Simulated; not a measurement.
A relaxed structure of ScAl₃. Space group I4/mmm (No. 139), AFLOW prototype A3B_tI8_139_bd_a (D0_22, as in TiAl3). These are PBEsol (plane waves to 420 eV, PAW, scalar-relativistic) values and carry that method's errors.

```cif
data_Al3Sc
_chemical_formula_sum 'Al3 Sc1'
_space_group_name_H-M_alt 'P 1'
_space_group_IT_number 1
_cell_length_a 5.20233
_cell_length_b 5.20233
_cell_length_c 5.20233
_cell_angle_alpha 134.891
_cell_angle_beta 134.891
_cell_angle_gamma 65.700
loop_
_space_group_symop_operation_xyz
  'x, y, z'
loop_
_atom_site_label
_atom_site_type_symbol
_atom_site_fract_x
_atom_site_fract_y
_atom_site_fract_z
_atom_site_occupancy
Al1 Al 0.00000 0.00000 0.00000 1
Al2 Al 0.75000 0.25000 0.50000 1
Al3 Al 0.25000 0.75000 0.50000 1
Sc1 Sc 0.50000 0.50000 0.00000 1
```

Volume per atom: 17.40 Å³
Band gap: zero (metallic)
Density of states at the Fermi level: about 0.51 states/eV/atom (0.05 eV Fermi–Dirac broadening, 16×16×16 k-mesh)
Shortest distances: Al–Al 2.82 Å; Al–Sc 2.82 Å
k-mesh: 16×16×16

Band energies at high-symmetry points (eV from the Fermi level; labels of this space group; no spin-orbit coupling), from −5 eV up to 1.5 eV:

```json
[
 {"point": "Γ", "energies": "-2.52 -2.23 -1.02 -1.02 -0.93"},
 {"point": "X", "energies": "-4.90 -4.28 -3.46 -2.41 -1.88 -0.50"},
 {"point": "P", "energies": "-4.66 -4.66 -3.92 -1.51 -1.51 -0.87 1.15"},
 {"point": "N", "energies": "-3.19 -2.75 -0.71 0.36 1.16"},
 {"point": "M", "energies": "-1.79 -0.96 -0.96 0.21"},
 {"point": "S", "energies": "-0.78 -0.28 -0.14 1.16"},
 {"point": "S0", "energies": "-0.78 -0.28 -0.14 1.16"},
 {"point": "R", "energies": "-4.74 -3.28 -2.00 -0.98 -0.35"}
]
```

No spin polarisation in the result.

The run could not lose the symmetry of its start.

The first start was generated by a random draw of sites in a space group. Materials Project lists a structure of ScAl3 in the same space group, I4/mmm (No. 139); the sites were not compared with it, nor with measured phases.
